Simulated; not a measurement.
Task: LuPd3 (Cu3Au type, Pm-3m) is relaxed with the unnamed program at the PBE level (PAW). What lattice parameters of the conventional cell result?

Result: a = 4.089 Å.

The first step of the workflow began from a Materials Project structure, measured or hypothetical; the Crystallography Open Database files this formula in space group No. 221, but the cells were not matched. Whether it is the stable phase at ambient conditions was not checked. The PBE relaxation kept the symmetry of its start; whether a distortion lowers the energy is not shown. No spin polarisation was allowed. Spin–orbit coupling is left out wherever it is not named.

Potentials: the later of the program's two PAW sets.
